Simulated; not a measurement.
C:
```yaml
crystal:
  lattice:
    - [0.00000, 1.78580, 1.78580]
    - [1.78580, 0.00000, 1.78580]
    - [1.78580, 1.78580, 0.00000]
  atoms:
    - { symbol: C, position: [0.50000, 0.50000, 0.50000] }
    - { symbol: C, position: [0.75000, 0.75000, 0.75000] }
```

This is the PBE-relaxed structure.

Question: All from plane-wave PAW PBE, unless another level is named. Estimate the electron effective mass.

Answer: 0.29, 0.29, 1.6 mₑ (principal values).

Question: And the hole effective mass, band 1 of 3 at the edge?

Answer: 0.51 along [100], 2.1 along [110], 0.69 along [111] (mₑ).

Question: Next, the hole effective mass, band 3 of 3 at the edge?

Answer: 0.30 along [100], 0.21 along [110], 0.17 along [111] (mₑ).

Question: Next, the valence-band maximum?

Answer: at Γ.

Space group Fd-3m (diamond). The PBE relaxation kept the symmetry of its start.

Potentials: the earlier of the program's two PAW sets.

Edges and masses are those of Kohn–Sham bands, whose gap is no quasiparticle gap.
